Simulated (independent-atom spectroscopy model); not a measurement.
Model calculation of the angle-resolved photoelectron peak ratio of a uniform film on a substrate, with effective attenuation lengths from TPP-2M inelastic mean free paths (nominal band gaps) corrected for elastic scattering by the single-scattering albedo, Dirac-Hartree-Slater cross sections, magic-angle geometry in the dipole approximation. Angles are from the surface normal. Film Nb (8.07 g/cm³) on GaN (6.15 g/cm³), photon energy 1253.6 eV, peaks Nb 3d5/2 (film) and Ga 3p3/2 (substrate).

Attenuation lengths: 1.53 nm for the film peak in the film, 1.66 nm for the substrate peak in the film and 1.76 nm in the substrate.

Task: The model is R = R∞·[1 − exp(−d/(L_f cos θ))]/exp(−d/(L_s cos θ)), with L_f and L_s the lengths of the film and substrate peaks in the film, and R∞ = 2.644 the ratio of the two bulk signals. How thick is the film?

```csv
emission angle (°),film/substrate ratio
0,18.3
10,19.0
20,21.2
30,26.0
40,36.3
45,45.9
50,62.1
55,92.3
```

Result: d = 3.4 nm. At normal emission 1 − exp(−d/L_f) = 0.891 and exp(−d/L_s) = 0.129, which gives R ≈ 18.3.
